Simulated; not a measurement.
A starting guess for C:

```
CELL_PARAMETERS angstrom
     -2.03000     2.03000     2.03000
      2.03000    -2.03000     2.03000
      2.03000     2.03000    -2.03000
ATOMIC_POSITIONS crystal
  C  0.00000 0.25000 0.50000
  C  0.25000 0.50000 0.00000
  C  0.50000 0.00000 0.25000
  C  0.25000 0.25000 0.25000
```

What pressure does DFT-PBEsol with PAW potentials find here?

9.0 GPa.

Cell and atoms are relaxed under the start's symmetry. What changes?

The volume grows by 3.3 % and the energy changes by -8 meV/atom; space group I4_132. Structure at the end of this first relaxation, on a coarse k-mesh:
```
CELL_PARAMETERS angstrom
     -2.05200     2.05200     2.05200
      2.05200    -2.05200     2.05200
      2.05200     2.05200    -2.05200
ATOMIC_POSITIONS crystal
  C  0.00000 0.25000 0.50000
  C  0.25000 0.50000 0.00000
  C  0.50000 0.00000 0.25000
  C  0.25000 0.25000 0.25000
```

The start of the workflow was typed in or built on a structure type; neither database checked (COD, Materials Project) lists it. It is not the phase usual at ambient conditions (space group No. 194, 227). The PBEsol relaxation kept the symmetry of its start. At this level the phase is mechanically unstable.

Potentials: the earlier of the program's two PAW sets. The files were generated under PBE; for other functionals the program regenerates the frozen cores, and for LDA and PBEsol the local potential too.
